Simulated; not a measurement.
Given:

IrO2:
```yaml
crystal:
  lattice:
    - [4.52854, 0.00000, 0.00000]
    - [0.00000, 4.52854, 0.00000]
    - [0.00000, 0.00000, 3.18050]
  atoms:
    - { symbol: Ir, position: [0.00000, 0.00000, 0.00000] }
    - { symbol: Ir, position: [0.50000, 0.50000, 0.50000] }
    - { symbol: O, position: [0.30855, 0.30855, 0.00000] }
    - { symbol: O, position: [0.80855, 0.19145, 0.50000] }
    - { symbol: O, position: [0.19145, 0.80855, 0.50000] }
    - { symbol: O, position: [0.69145, 0.69145, 0.00000] }
```

This is the PBE-relaxed structure.

All from PBE (plane waves, PAW), unless another level is named. Estimate the electronic character.

metallic (no gap).

Next, the formation energy from the elements (no fitted shifts)?

-75 kJ/mol-atom.

And the density of states at the Fermi level?

0.51 states/eV per atom (mean over ±0.08 eV).

Space group P4_2/mnm (rutile). Symmetry was held in the PBE relaxation. The run is not spin-polarised. The references are the lowest solids computed at this level, not always the standard phases (solids in place of the gases). Spin–orbit coupling is left out wherever it is not named.

Potentials: the later of the program's two PAW sets.
